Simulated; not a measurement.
## SnBi3: how the energy converges with the cutoff

SnBi3, P1, a = 6.613 Å, b = 6.596 Å, c = 6.664 Å, α, β, γ = 138.7°, 138.0°, 60.3°. The program: r2SCAN, PAW, cutoff varied, Γ-centred 8×8×8 mesh on 4 atoms, Gaussian smearing 0.10 eV; no spin polarisation. Single points at one geometry with displaced atoms, the cutoff alone changed; ΔE is the energy at zero smearing over the run at 600 eV. The runs up to 350 eV lie under the cutoff recommended for these PAW datasets.

```
cutoff (eV)  ΔE (meV/atom)
        200              ?
        250         983.58
        300          84.01
        350           6.65
        500           0.54
```

Problem. Assume ΔE falls exponentially with the cutoff, fit y = ln ΔE against x, the cutoff in eV, to the other rows, and predict the missing value.

Solution. y = 6.891, 4.431, 1.895, -0.616. Means x = 350.0, y = 3.1502; Σ(Δx)² = 35000, ΣΔxΔy = -1003; the slope is their ratio. y = 13.18 − 0.02866 x, a factor of ten per 80 eV. At 200 eV this gives ΔE = 1716.43 meV/atom. The run gave 8402.36, a ratio of 0.20. Between neighbouring rows the decay runs from a factor of ten per 45 eV to one per 138 eV, so one exponential is only a rough guide. The fast fall gives way to a slow tail, so a fit to low cutoffs promises convergence too early.

Cost: 6 runs of about 28 core-minutes in all, on Intel Xeon Processor @ 2.50GHz (Skylake/Cascade Lake) (shared hosts).